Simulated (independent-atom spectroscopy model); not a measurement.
Calculated thin-foil intensities (RBEB ionisation, xraylib yields and rates) for an ideal detector. Only a fixed set of main lines is modelled (Kα, Kβ; from Sc Lℓ, Lη, Lα, Lβ1-4,6,15, Lγ1-3; from Gd Mα and Mβ, which are rough), and Siegbahn partners within 80 eV are merged at their weighted mean. Lines under 0.5 % are left out. Conditions: 80 keV beam, spectrum up to 40 keV.

Task: Every element of the compound shows at least one peak. Which elements are present, and in what ratio?

| energy (keV) | relative intensity |
| --- | --- |
| 0.183 | 13.3 |
| 0.677 | 100.0 |
| 2.347 | 64.9 |
| 2.444 | 33.4 |
| 3.485 | 2.6 |
| 3.780 | 0.88 |
| 3.795 | 1.3 |
| 3.936 | 69.7 |
| 4.221 | 31.1 |
| 4.285 | 34.7 |
| 4.292 | 12.7 |
| 4.371 | 0.57 |
| 4.507 | 9.8 |
| 4.620 | 15.4 |
| 4.690 | 6.1 |
| 4.803 | 4.4 |
| 4.935 | 5.3 |
| 5.065 | 2.7 |
| 5.281 | 2.4 |
| 5.549 | 1.4 |
| 9.184 | 1.6 |
| 10.450 | 3.2 |
| 10.551 | 28.1 |
| 12.307 | 1.3 |
| 12.614 | 10.4 |
| 12.620 | 6.0 |
| 12.794 | 1.5 |
| 14.765 | 2.1 |
| 28.317 | 3.4 |
| 28.612 | 6.3 |
| 30.625 | 1.4 |
| 30.973 | 2.6 |
| 32.276 | 1.8 |
| 34.964 | 0.75 |

In this model the signal per atom, relative to the largest, is 0.205 for the peak at 0.183, 0.385 for the peak at 0.677, 1.00 for the peak at 2.347, 0.537 for the peak at 3.936, 0.535 for the peak at 4.285.

Result: CsBPbI₂F₄. Assignments: 0.183 B Kα1,2, 0.677 F Kα1,2, 2.347 Pb Mα1,2, 2.444 Pb Mβ, 3.485 I Lℓ, 3.780 I Lη, 3.795 Cs Lℓ, 3.936 I Lα1,2, 4.221 I Lβ1, 4.285 Cs Lα1,2, 4.292 I Lβ3,4, 4.371 I Lβ6, 4.507 I Lβ2,15, 4.620 Cs Lβ1, 4.690 Cs Lβ3,4, 4.803 I Lγ1, 4.935 Cs Lβ2,15, 5.065 I Lγ2,3, 5.281 Cs Lγ1, 5.549 Cs Lγ2,3, 9.184 Pb Lℓ, 10.450 Pb Lα2, 10.551 Pb Lα1, 12.307 Pb Lβ4, 12.614 Pb Lβ1, 12.620 Pb Lβ2,15, 12.794 Pb Lβ3, 14.765 Pb Lγ1, 28.317 I Kα2, 28.612 I Kα1, 30.625 Cs Kα2, 30.973 Cs Kα1, 32.276 I Kβ1,3, 34.964 Cs Kβ1,3. Intensity over signal per atom gives B 13.3/0.205 ≈ 65, F 100.0/0.385 ≈ 260, Pb 64.9/1.00 ≈ 65, I 69.7/0.537 ≈ 130, Cs 34.7/0.535 ≈ 65, in the ratio 1 : 4 : 1 : 2 : 1.
